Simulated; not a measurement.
Te$_{4}$Pt$_{3}$:
```
CELL_PARAMETERS angstrom
      2.00270     1.15626    12.33025
     -2.00270     1.15626    12.33025
      0.00000    -2.31252    12.33025
ATOMIC_POSITIONS crystal
  Te 0.05288 0.05288 0.05288
  Te 0.94712 0.94712 0.94712
  Te 0.20406 0.20406 0.20406
  Te 0.79594 0.79594 0.79594
  Pt 0.35333 0.35333 0.35333
  Pt 0.64667 0.64667 0.64667
  Pt 0.50000 0.50000 0.50000
```

Relaxed with r²SCAN. Special points in fractions of this cell's reciprocal vectors: Γ (0.000, 0.000, 0.000); T (0.500, 0.500, 0.500); H2 (0.827, 0.173, 0.500); H0 (0.500, -0.173, 0.173); L (0.500, 0.000, 0.000); S0 (0.336, -0.336, 0.000); S2 (0.664, 0.000, 0.336); F (0.500, 0.000, 0.500).

List the band energies nearest the Fermi level at these points for r²SCAN (plane waves, PAW).

In eV from the Fermi level; about four levels below and three above (degenerate sets whole), none deeper than 8.9 eV; points with the same levels are listed once.

| k | below | above |
|---|---|---|
| Γ | -1.87 -1.77 -0.55 -0.55 | 0.86 0.86 0.99 |
| T | -0.76 -0.56 -0.56 -0.09 | 0.97 0.97 1.76 1.76 |
| H2 | -2.08 -1.31 -1.22 -0.98 | 0.61 1.12 1.88 |
| L | -1.95 -1.49 -1.09 -0.54 | 1.01 1.75 1.93 |
| S0 | -2.06 -1.36 -1.10 -1.08 | 0.63 1.14 1.87 |
| F | -1.94 -1.71 -1.37 -0.01 | 1.22 1.38 2.51 |

Space group R-3m. The workflow started from a Materials Project entry (that database holds measured and hypothetical structures alike); the Crystallography Open Database files this formula in space group No. 166, but the cells were not matched. Whether it is the stable phase at ambient conditions was not checked. Symmetry was held in the r²SCAN relaxation; its stability against distortions is not shown here. No spin polarisation was allowed. A crystal of weakly bound layers computed without a dispersion correction: the cell and the soft elastic constants depend strongly on that. Scalar-relativistic: spin–orbit coupling is off unless named, which matters more the heavier the elements.

Potentials: the earlier of the program's two PAW sets. The files were generated under PBE; for other functionals the program regenerates the frozen cores, and for LDA and PBEsol the local potential too.
